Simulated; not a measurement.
An input:

Input:
```yaml
crystal:
  lattice:
    - [4.79201, 0.0, 0.0]
    - [0.0, 4.79201, 0.0]
    - [0.0, 0.0, 4.79201]
  atoms:
    - { symbol: C, position: [0.0, 0.0, 0.0] }
    - { symbol: C, position: [0.5, 0.5, 0.5] }
    - { symbol: C, position: [0.177108, 0.177108, 0.177108] }
    - { symbol: C, position: [0.322892, 0.322892, 0.322892] }
    - { symbol: C, position: [0.177108, 0.822892, 0.822892] }
    - { symbol: C, position: [0.322892, 0.677108, 0.677108] }
    - { symbol: C, position: [0.822892, 0.177108, 0.822892] }
    - { symbol: C, position: [0.677108, 0.322892, 0.677108] }
    - { symbol: C, position: [0.822892, 0.822892, 0.177108] }
    - { symbol: C, position: [0.677108, 0.677108, 0.322892] }
kpoints:
  mp_grid: { grid: [5, 5, 5] }
hamiltonian:
  xc: r2scan
  pseudopotentials: { paw: { folder: ./paw }, kind: paw }
scf:
  occupations: { method: gaussian, width: 0.05 }
relax:
  f_tol: 0.02
  max_steps: 150
  cell: {}
output: { eigenvalues: true }
```

How many symmetry operations and irreducible k-points will the run report?

48 operations, 10 of 125 k-points.

With a cutoff of 500 eV, how many plane waves at Γ?

2801.

It took roughly 21 core-seconds on shared server cores.

Space group Pn-3m. The start of the workflow was typed in or built on a structure type; neither database checked (COD, Materials Project) lists it. It is not the phase usual at ambient conditions (space group No. 194, 227). The cell was relaxed with r²SCAN under the symmetry of its start; whether a distortion lowers the energy is not shown.

Potentials: the earlier of the program's two PAW sets. The files were generated under PBE; for other functionals the program regenerates the frozen cores, and for LDA and PBEsol the local potential too.

The program is a plane-wave DFT code.
